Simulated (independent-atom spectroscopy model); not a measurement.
# Ion backscattering of YCo₃B₂

Material: YCo₃B₂, density 7.159 g/cm³ (from a cell in the Crystallography Open Database). Calculated for a thin film: kinematic factor at the mean atomic weight, Rutherford cross section in the laboratory frame with L'Ecuyer screening, area = atoms × cross section. Energy loss, isotope splitting and nuclear resonances are left out, resolution is ideal, and atoms about as light as the ion give no peak.

Conditions: 2 MeV ⁴He ions, scattering angle 120°.

```
energy (keV)  assignment  relative intensity  kinematic factor  cross section (b/sr)
         619           B                 1.9            0.3093                0.0486
        1631          Co               100.0            0.8154                  1.66
        1747           Y                69.6            0.8736                  3.47
```

Problem. How do the shares of the listed intensity compare with the atomic fractions?

Solution. Co: 58.3 % of the intensity, 50.0 % of the atoms; Y: 40.6 % of the intensity, 16.7 % of the atoms; B: 1.1 % of the intensity, 33.3 % of the atoms. The Rutherford cross section grows roughly as Z².
